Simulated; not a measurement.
## RaGe: what a change of element does

Computed with an electronic-structure code (plane waves, PAW, 600 eV cutoff): PBEsol, scalar-relativistic, spin polarisation where moments were expected, Gaussian smearing of 0.05 eV.

RaGe was relaxed to zero pressure in the CsCl-type structure, built from a prototype.

The structure is cubic, space group Pm-3m (No. 221). Conventional cell: a = 4.081 Å, b = 4.081 Å, c = 4.081 Å, α = 90.00°, β = 90.00°, γ = 90.00°. Ra (site symmetry m-3m) is surrounded by 8 Ge at 3.53 Å. Ge (site symmetry m-3m) is surrounded by 8 Ra at 3.53 Å. Neighbours are those within 15 % of a site's shortest distance, so a longer bond may be listed from one end only.

Results for RaGe: a (Å) 4.081, V (Å³/atom) 33.98, shortest unlike bond (Å) 3.53, gap (eV) metal, B0 (GPa) 31, E_f (eV/atom) -0.21.

All Ge is replaced by Se and the cell relaxed again in the same space group. What comes out?

RaSe: a (Å) 4.012, V (Å³/atom) 32.30, shortest unlike bond (Å) 3.47, gap (eV) 1.52, B0 (GPa) 42, E_f (eV/atom) -1.80.

The volume changes by −4.9 %, or −1.7 % in mean length, and the shortest unlike bond by -0.06 Å. The bulk modulus goes from 30.8 to 41.7 GPa. The formation energy moves by -1.59 eV/atom, so RaSe is the more strongly bound against its own elements.

Whether RaGe and RaSe form in this structure isn't claimed. Spin–orbit coupling is left out, which matters for the heaviest elements here. All functionals run on datasets generated with PBE. In RaGe the metal gives fewer electrons than the anions want; such holes in the anion p band tend to pair the anions or to polarise, which a symmetric cell run without spin polarisation may not show, so these metals and their energies are less sure. Gaps are (generalised) Kohn–Sham gaps. E_f is the formation energy from the elements run alike, at 0 K, without zero-point energy or dispersion between the molecules, chains or layers of the solid elements; it is good to about 0.01 eV/atom as a calculation.

All runs used the PAW datasets of the set soft_2.

Time and hardware: 10 of the runs behind this (PBEsol single point; inputs of 2 atoms) took 1.1 to 5.6 s of wall time each (median 1.6 s), on 4 threads of Arm Neoverse V1 or Arm Neoverse V2. Launch command: `dft run input.yaml --threads 4 --pin off --max-ram 4096MiB --backend cpu --events-out ev --progress --plain --runs-dir out`. The hosts were shared, so the times are rough. The program was a development build.
